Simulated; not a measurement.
hypothetical In₂Pt (cubic Laves, MgCu2 type)

```
In2Pt
1.0
    0.00000     4.06255     4.06255
    4.06255     0.00000     4.06255
    4.06255     4.06255     0.00000
In Pt
4 2
Direct
  0.62500   0.62500   0.62500
  0.12500   0.62500   0.62500
  0.62500   0.12500   0.62500
  0.62500   0.62500   0.12500
  0.25000   0.25000   0.25000
  0.00000   0.00000   0.00000
```

The slice is a {100} plane (indices of the conventional cell) through the point (0.625, 0.625, 0.125) (fractional), spanned by u = [100] and v = [0 1 -1] in vectors of this cell: u (5.75 Å) and v (5.75 Å, at 90° to u). It covers one period; positions are fractions (u, v).

These are PBE (plane waves to 420 eV, PAW, scalar-relativistic) values and carry that method's errors. k mesh 10×10×10. Inside the PAW spheres the values are not all-electron values, and peaks at nuclei hang on which shells count as valence. In2Pt is run without spin polarisation. In2Pt was placed on the given prototype; in this space group it isn't among the measured cells at hand, so it is a hypothetical phase, unless it forms under other conditions. In2Pt was relaxed with its symmetry unable to fall. Spin-orbit coupling is left out, though Pt is heavy.

Three fields on this plane, each scaled to ten steps between its own extremes (0 low, 9 high; the total valence density on a logarithmic scale, the potential cut 8 eV below its top; x marks points blanked near nuclei; v = 0 in the bottom row):

Map A
```
|xxxxx410001111100014xxxx|
|xxxx63100123332100136xxx|
|xxx7421113455543111247xx|
|xx753111246777642111357x|
|554321123578987532112345|
|443211123579997532111234|
|554321123578987532112345|
|xx753111246777642111357x|
|xxx7421113455543111247xx|
|xxxx63100123332100136xxx|
|xxxxx410001111100014xxxx|
|xxxxx410000010000014xxxx|
|xxxxx410001111100014xxxx|
|xxxx63100123332100136xxx|
|xxx7421113455543111247xx|
|xx753111246777642111357x|
|554321123578987532112345|
|443211123579997532111234|
|554321123578987532112345|
|xx753111246777642111357x|
|xxx7421113455543111247xx|
|xxxx63100123332100136xxx|
|xxxxx410001111100014xxxx|
|xxxxx410000010000014xxxx|
```

Map B
```
|xxxxx168999999999861xxxx|
|xxxx02689887778898620xxx|
|xxx0047887654567887400xx|
|xx003678763101367876300x|
|001357887410001478875310|
|113467886400000468876431|
|001357887410001478875310|
|xx003678763101367876300x|
|xxx0047887654567887400xx|
|xxxx02689887778898620xxx|
|xxxxx168999999999861xxxx|
|xxxxx058999999999850xxxx|
|xxxxx168999999999861xxxx|
|xxxx02689887778898620xxx|
|xxx0047887654567887400xx|
|xx003678763101367876300x|
|001357887410001478875310|
|113467886400000468876431|
|001357887410001478875310|
|xx003678763101367876300x|
|xxx0047887654567887400xx|
|xxxx02689887778898620xxx|
|xxxxx168999999999861xxxx|
|xxxxx058999999999850xxxx|
```

Map C
```
|xxxxx221000010000122xxxx|
|xxxx32211122222111223xxx|
|xxx4232223444443222324xx|
|xx434322455666554223434x|
|445653235678987653235654|
|887753235679997653235778|
|445653235678987653235654|
|xx434322455666554223434x|
|xxx4232223444443222324xx|
|xxxx32211122222111223xxx|
|xxxxx221000010000122xxxx|
|xxxxx221000000000122xxxx|
|xxxxx221000010000122xxxx|
|xxxx32211122222111223xxx|
|xxx4232223444443222324xx|
|xx434322455666554223434x|
|445653235678987653235654|
|887753235679997653235778|
|445653235678987653235654|
|xx434322455666554223434x|
|xxx4232223444443222324xx|
|xxxx32211122222111223xxx|
|xxxxx221000010000122xxxx|
|xxxxx221000000000122xxxx|
```

### Question
Assign the maps to these fields: electron localisation function (ELF); valence electron density; electrostatic potential energy of an electron, from the cell's mean.

### Answer
A is the valence electron density; B is the electrostatic potential energy of an electron, from the cell's mean; C is the electron localisation function (ELF).
